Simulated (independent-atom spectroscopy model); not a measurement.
## X-ray reflectivity of Sc / SiC

Calculated: specular X-ray reflectivity by Parratt recursion with Névot-Croce roughness and Henke factors; no beam divergence or background; θ is the grazing angle of incidence, not 2θ. Photon energy 6930.3 eV; layers from the top.

```tsv
layer	density (g/cm³)	thickness (nm)	roughness of its top (nm)
Sc	2.6	4.94	0.65
SiC	3.21	substrate	0.58
```

```
θ (°)  log₁₀ R
  0.1    -0.03
 0.15    -0.04
  0.2    -0.06
 0.25    -0.09
  0.3    -0.22
 0.35    -1.28
  0.4    -1.86
 0.45    -2.31
  0.5    -2.66
 0.55    -2.87
  0.6    -2.98
 0.65    -3.02
  0.7    -3.06
 0.75    -3.10
  0.8    -3.15
 0.85    -3.21
  0.9    -3.29
 0.95    -3.38
    1    -3.48
 1.05    -3.60
  1.1    -3.73
 1.15    -3.87
  1.2    -4.03
 1.25    -4.21
  1.3    -4.40
 1.35    -4.61
  1.4    -4.83
 1.45    -5.05
  1.5    -5.23
 1.55    -5.35
  1.6    -5.38
 1.65    -5.36
  1.7    -5.33
 1.75    -5.31
  1.8    -5.31
 1.85    -5.33
  1.9    -5.37
 1.95    -5.42
    2    -5.50
 2.05    -5.59
  2.1    -5.69
 2.15    -5.82
  2.2    -5.96
 2.25    -6.13
  2.3    -6.32
 2.35    -6.53
  2.4    -6.78
 2.45    -7.05
  2.5    -7.33
 2.55    -7.54
  2.6    -7.60
 2.65    -7.55
  2.7    -7.46
 2.75    -7.40
  2.8    -7.37
 2.85    -7.37
  2.9    -7.39
 2.95    -7.44
    3    -7.50
 3.05    -7.59
```

The reflectivity stays below one half from 0.35° on. Away from its ends the grid shows 2 minima deeper than 0.02 in log₁₀ R, and log₁₀ R is -7.6 at 3.05°.
